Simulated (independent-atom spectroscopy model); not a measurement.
**Hg₆S₄Br₃Cl: ion backscattering**

Material: Hg₆S₄Br₃Cl, density 6.392 g/cm³ (from a DFT-relaxed cell). Simulated ion backscattering from a thin film (Rutherford cross sections with L'Ecuyer screening, mean atomic weights, no energy loss or resonances); ideal resolution, and atoms about as light as the ion give no peak.

Conditions: 1.5 MeV ⁴He ions, scattering angle 170°.

| energy (keV) | assignment | relative intensity | kinematic factor | cross section (b/sr) |
| --- | --- | --- | --- | --- |
| 911 | S | 2.6 | 0.6076 | 0.579 |
| 956 | Cl | 0.75 | 0.6375 | 0.657 |
| 1229 | Br | 9.7 | 0.8195 | 2.83 |
| 1386 | Hg | 100.0 | 0.9238 | 14.6 |
